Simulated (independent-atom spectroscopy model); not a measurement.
**X-ray fluorescence of AsH₃OF₆**

Material: AsH₃OF₆, density 3.061 g/cm³ (from a DFT-relaxed cell). Calculated with the Sherman equation for a thick sample under monochromatic light: primary fluorescence only, ideal detector. Only a fixed set of main lines is modelled (Kα, Kβ; from Sc Lℓ, Lη, Lα, Lβ1-4,6,15, Lγ1-3; from Gd Mα and Mβ, which are rough), and Siegbahn partners within 80 eV are merged at their weighted mean. Lines under 1 keV or 0.3 % are left out.

Conditions: 22.163 keV photons, incidence 30°, take-off 60° from the surface.

| energy (keV) | assignment | relative intensity | depth (μm) |
| --- | --- | --- | --- |
| 10.532 | As Kα1,2 | 100.0 | 71 |
| 11.724 | As Kβ1,3 | 16.5 | 80 |
| 11.864 | As Kβ2 | 0.62 | 81 |

The depth is the 1/e sampling depth of each line in this geometry.

No peak is listed for H, O, F: its lines are not excited, lie outside the range or fall under the cut.
